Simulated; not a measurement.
Input file for the unnamed code:

Unnamed-code input:
```yaml
crystal:
  lattice:
    - [3.9513663493, 0.0, 0.0]
    - [0.0, 3.9513663493, 0.0]
    - [0.0, 0.0, 3.9513663493]
  atoms:
    - { symbol: K, position: [0.5, 0.5, 0.5] }
    - { symbol: Ta, position: [0.0, 0.0, 0.0] }
    - { symbol: O, position: [0.0, 0.5, 0.0] }
    - { symbol: O, position: [0.5, 0.0, 0.0] }
    - { symbol: O, position: [0.0, 0.0, 0.5] }
kpoints:
  mp_grid: { grid: [7, 7, 7] }
basis: { xc_grid: 2 }
hamiltonian:
  xc: lda
  pseudopotentials: { paw: { folder: ./paw }, kind: paw }
scf:
  occupations: { method: gaussian, width: 0.01 }
relax:
  f_tol: 0.002
  max_steps: 60
  cell: { stress_tol: 0.015 }
output: { eigenvalues: true }
```

Output (shortened):

```
Relaxation: its limit of steps is 60 (relax.max_steps)
Pseudopotentials: kind: paw
Pseudopotential: K, paw, valence charge 9
Pseudopotential: Ta, paw, valence charge 13
Pseudopotential: O, paw, valence charge 6
Functional definition: SPW92
Crystal: 5 atoms, lattice volume = 61.694 Å³
Basis set: ecut = 420 eV, 1213 PW (Γ), exchange–correlation on 54×54×54 points (8 copies of the dense FFT grid, shifted against one another)
Bands: 25, of which v1, the nominal top of the filled ones, is band 20 counted from 1 (19 counted from 0)
Symmetry: 48 space group operations
Space group: Pm-3m (ITA 221), of the structure as read, at distance tolerance 4.0e-5 Å
k-points: 20 of 343
PAW frozen core: K, regenerated for the run's functional, and the local potential with it
PAW frozen core: Ta, regenerated for the run's functional, and the local potential with it
PAW frozen core: O, regenerated for the run's functional, and the local potential with it
Initial density: superposition of atomic densities (chi_scale 0.1, normalization cell, long waves kept (reshape's long-wave potential 0.00 eV rms))
Initial wavefunctions: pseudopotential atomic-orbital guess
Eigensolver: davidson
Functional: x = slater, c = lda
SCF iter   1: F=—  HF=-12852.324748 eV  |F-HF|=—  |Δ(HF+E_count)|=         —  Δρ=5.51e-2  dr2=1.63e0  ethr=3.10e-3  ⟨swp⟩=6.4  Hψ=2505  notcnv=0
all-band conjugate gradients solve this SCF's bands
preconditioner: auto → Resta (q_TF=auto, 2.538 Å⁻¹)
SCF iter   2: F=—  HF=-12851.949796 eV  |F-HF|=—  |Δ(HF+E_count)|=   3.75e-1  Δρ=2.84e-2  dr2=4.39e-1  ethr=3.10e-3  ⟨swp⟩=2.0  Hψ=941  notcnv=0  defer=20
SCF iter   3: F=—  HF=-12851.827707 eV  |F-HF|=—  |Δ(HF+E_count)|=   1.22e-1  Δρ=6.35e-3  dr2=2.20e-2  ethr=1.10e-3  ⟨swp⟩=2.6  Hψ=892  notcnv=0  defer=20
SCF iter   4: F=—  HF=-12851.826010 eV  |F-HF|=—  |Δ(HF+E_count)|=   1.70e-3  Δρ=5.43e-3  dr2=1.52e-2  ethr=5.50e-5  ⟨swp⟩=2.8  Hψ=885  notcnv=0  defer=20
SCF iter   5: F=—  HF=-12851.822445 eV  |F-HF|=—  |Δ(HF+E_count)|=   3.57e-3  Δρ=7.34e-4  dr2=2.26e-4  ethr=3.81e-5  ⟨swp⟩=2.0  Hψ=848  notcnv=0  defer=20
SCF iter   6: F=—  HF=-12851.822438 eV  |F-HF|=—  |Δ(HF+E_count)|=   6.13e-6  Δρ=1.07e-4  dr2=5.95e-6  ethr=5.64e-7  ⟨swp⟩=2.0  Hψ=815  notcnv=0  defer=20
SCF iter   7: F=—  HF=-12851.822438 eV  |F-HF|=—  |Δ(HF+E_count)|=   3.40e-8  Δρ=1.54e-5  dr2=8.33e-8  ethr=2.50e-10  ⟨swp⟩=10.7  Hψ=2720  notcnv=0
SCF iter   8: F=-12851.822438 eV  HF=-12851.822438 eV  |F-HF|=1.58e-10  |Δ(HF+E_count)|=   2.86e-8  Δρ=1.58e-6  dr2=1.13e-9  ethr=2.08e-10  ⟨swp⟩=1.9  Hψ=1532  notcnv=0
SCF 1 converged in 8 iterations: F = -12851.822438 eV  dr2 = 1.13e-9
relax step   1: F+E_penalty+E_count = -12851.82243849 eV  Δ(F+E_penalty+E_count) = +0.000e0 eV  max|allowed force component| = 0.0 eV/Å  Δτ_max = 0.0000 Å  P = -0.004 GPa  Ω = 61.694 Å³  (8 SCF iters, dr2 threshold 1.00e-7 eV, accepted)
Crystal: 5 atoms, lattice volume = 61.694 Å³
Initial density: handed on by an earlier stage of this run
Initial wavefunctions: pseudopotential atomic-orbital guess (no wavefunctions were taken with the density)
iter 1 solved again at ethr=4.10e-9 eV; its pass at ethr=3.10e-3 eV (dr2=1.64e-6 eV) is discarded
SCF iter   1: F=—  HF=-12851.822438 eV  |F-HF|=—  |Δ(HF+E_count)|=         —  Δρ=1.59e-6  dr2=1.13e-9  ethr=4.10e-9  ⟨swp⟩=3.3  Hψ=4049  notcnv=0
preconditioner: auto → Resta (q_TF=auto, 2.538 Å⁻¹)
SCF iter   2: F=—  HF=-12851.822438 eV  |F-HF|=—  |Δ(HF+E_count)|=   1.27e-9  Δρ=9.59e-7  dr2=4.03e-10  ethr=2.82e-12  ⟨swp⟩=2.6  Hψ=710  notcnv=0
SCF iter   3: F=—  HF=-12851.822438 eV  |F-HF|=—  |Δ(HF+E_count)|=  1.58e-10  Δρ=4.74e-7  dr2=1.33e-10  ethr=1.01e-12  ⟨swp⟩=2.9  Hψ=915  notcnv=0
SCF iter   4: F=-12851.822438 eV  HF=-12851.822438 eV  |F-HF|=1.82e-12  |Δ(HF+E_count)|=  2.73e-11  Δρ=7.98e-8  dr2=2.52e-12  ethr=1.00e-12  ⟨swp⟩=4.3  Hψ=2419  notcnv=0
SCF 2 converged in 4 iterations: F = -12851.822438 eV  dr2 = 2.52e-12
relax step   2: F+E_penalty+E_count = -12851.82243849 eV  Δ(F+E_penalty+E_count) = -1.710e-10 eV  max|allowed force component| = 0.0 eV/Å  Δτ_max = 0.0000 Å  P = -0.004 GPa  Ω = 61.694 Å³  stress off target by 4.00e-3 GPa  SCF on the basis re-selected at this cell (its energy is not comparable with the rows above)  (4 SCF iters)
basis re-selected at this cell: Δ(F+E_penalty+E_count) = -1.710e-10 eV, ΔP =  0.000 GPa vs the last step
the relaxation is at rest under the 48 symmetry operations that the run kept from its start: a minimum is not shown …
SCF converged after 4 iterations
Stability not checked (too_few_readings)
Free energy (F): -12851.822438 eV
Harris-Foulkes:  -12851.822438 eV  (|F-HF|=1.82e-12)
Internal energy: -12851.822438 eV  (E = F + TS)
E sigma→0 (E₀):  -12851.822438 eV
Fermi energy:    9.763050 eV
--- Per-component energies (eV) ---
  E_band       = -250.688312
  E_kinetic    = 1148.508024
  E_local      = -2185.676250  (includes V_loc(G=0)·N_el)
  E_nonlocal   = 175.110990
  E_hartree    = 776.872554
  E_xc         = -662.942693
  E_vxc        = -669.686488  (∫ρ·V_xc dr)
  E_paw        = -9256.796271  (= ΣΔE_a)
  E_vpaw       = -272.692219  (= ΣTr[D̂ρ^β])
  E_aug_tail   = 0.002531  (compensation charges beyond the density's cutoff)
  E_ewald      = -2847.708586
  E_core_change = 0.807262  (= ΣΔE_core)
  E_smearing   =  0.000000  (= −TS)
  E_closure    = 0.000000  (closes the sum)
  Σ components = -12851.822438   (vs F -12851.822438, Δ=0.00e0)
  [band-id]    e_kinetic+e_local+e_nonlocal+2·e_hartree+e_vxc+e_vpaw+e_augmentation_tail = -250.688303   (vs E_band -250.688312, Δ=8.59e-6)
--- Forces (eV/Å), atoms counted from 1 ---
  atom   1  K      0.00000000     0.00000000     0.00000000
  atom   2  Ta     0.00000000     0.00000000     0.00000000
  atom   3  O      0.00000000     0.00000000     0.00000000
  atom   4  O      0.00000000     0.00000000     0.00000000
  atom   5  O      0.00000000     0.00000000     0.00000000
  max |Σ_I F_I| component: 0.0 eV/Å
--- Stress (GPa, compression-positive) ---
       -0.003995       0.000000       0.000000
        0.000000      -0.003995       0.000000
        0.000000       0.000000      -0.003995
  P = ⅓ Tr σ = -0.0040 GPa (-0.040 kbar)
  The stress holds the Pulay correction. Without it, at fixed plane waves, as pw.x and ABINIT print it: P = -0.4751 GPa
  The stress includes an estimate of the error left by incomplete SCF convergence (largest component  0.0000 GPa; it does not cover the PAW one-centre terms).
--- Band table (eV; the first three rows and the last of 20) ---
  k-point 0: bands = ["-58.5137", "-25.0858", "-25.0858", "-25.0858", "-18.1631", "-8.6301", "-7.8875", "-7.8875", "-1.9338", "-1.9338", "-1.9338", "6.3204", "6.3204", "6.3204", "7.6052", "7.6052", "7.6052", "8.1114", "8.1114", "8.1114", "10.8629", "10.8629", "10.8629", "15.3259", "15.8785"]
  k-point 1: bands = ["-58.5136", "-25.1046", "-25.0850", "-25.0850", "-18.1563", "-8.5737", "-7.8823", "-7.7643", "-1.9253", "-1.9253", "-1.8995", "5.8207", "6.2856", "6.2856", "7.2870", "7.2870", "7.5011", "7.5325", "8.0108", "8.0108", "10.8950", "11.5123", "11.5123", "15.6883", "15.8940"]
  k-point 2: bands = ["-58.5136", "-25.1464", "-25.0830", "-25.0830", "-18.1410", "-8.5319", "-7.8706", "-7.3568", "-1.9063", "-1.9063", "-1.8216", "4.4619", "6.1941", "6.1941", "6.7270", "6.7270", "6.8569", "7.2816", "7.9246", "7.9246", "10.9693", "12.7619", "12.7619", "15.9136", "16.4890"]
  k-point 19: bands = ["-58.5134", "-25.1689", "-25.1687", "-25.1687", "-18.0928", "-6.9616", "-6.8939", "-6.8939", "-2.2217", "-2.2217", "-2.1684", "3.2958", "3.3722", "3.3722", "4.6726", "4.7697", "4.7697", "8.6071", "8.6071", "8.6632", "15.1193", "15.1901", "15.1901", "17.7826", "17.7826"]
  band table: 25 of 25 bands, residual norms ≤ 1.0e-3 eV
--- Relaxed structure (1 steps of the walk, 1 accepted, 1 SCFs on fresh bases) ---
  F+E_penalty+E_count = -12851.82243849 eV   max|allowed force component| = 0.0 eV/Å   (the final SCF, on the basis selected at the relaxed cell)
to start a new deck from the relaxed geometry:
  cell:  # Å, volume = 61.6939 Å³
    - [3.9513663493, 0.0, 0.0]
    - [0.0, 3.9513663493, 0.0]
    - [0.0, 0.0, 3.9513663493]
  atoms:
    - { symbol: K, position: [0.5, 0.5, 0.5] }
    - { symbol: Ta, position: [0.0, 0.0, 0.0] }
    - { symbol: O, position: [0.0, 0.5, 0.0] }
    - { symbol: O, position: [0.5, 0.0, 0.0] }
    - { symbol: O, position: [0.0, 0.0, 0.5] }
```

Cost: very roughly 5 core-seconds on shared cores.

The LDA relaxation kept the symmetry of its start. No spin polarisation was allowed. Spin–orbit coupling is left out wherever it is not named.

Potentials: the earlier of the program's two PAW sets. The files were generated under PBE; for other functionals the program regenerates the frozen cores, and for LDA and PBEsol the local potential too.

The unnamed code is a plane-wave DFT program.
